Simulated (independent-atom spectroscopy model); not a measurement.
## X-ray reflectivity of In₂O₃ / Au / TiO₂ / InP / Si

Calculated: specular X-ray reflectivity by Parratt recursion with Névot-Croce roughness and Henke factors; no beam divergence or background; θ is the grazing angle of incidence, not 2θ. Photon energy 10000 eV; layers from the top.

```tsv
layer	density (g/cm³)	thickness (nm)	roughness of its top (nm)
In₂O₃	6.29	12.3	0.9
Au	18.38	22.7	0.36
TiO₂	3.76	3.74	0.84
InP	4.7	6.1	0.99
Si	2.33	substrate	0.28
```

(θ (°), log₁₀ R): (0.070, -0.01), (0.090, -0.02), (0.110, -0.02), (0.130, -0.03), (0.150, -0.03), (0.170, -0.04), (0.190, -0.05), (0.210, -0.06), (0.230, -0.07), (0.250, -0.09), (0.270, -0.12), (0.290, -0.17), (0.310, -0.26), (0.330, -0.42), (0.350, -0.50), (0.370, -0.36), (0.390, -0.28), (0.410, -0.29), (0.430, -0.41), (0.450, -0.82), (0.470, -1.04), (0.490, -1.16), (0.510, -1.67), (0.530, -2.52), (0.550, -2.04), (0.570, -1.59), (0.590, -1.49), (0.610, -1.66), (0.630, -2.06), (0.650, -2.17), (0.670, -1.89), (0.690, -1.83), (0.710, -2.03), (0.730, -2.55), (0.750, -3.84), (0.770, -3.43), (0.790, -2.77), (0.810, -2.48), (0.830, -2.40), (0.850, -2.54)

The reflectivity stays below one half from 0.43° on. Away from its ends the grid shows 4 minima deeper than 0.02 in log₁₀ R, and log₁₀ R is -2.5 at 0.85°. Above the critical angle this step would barely resolve the fastest fringes.
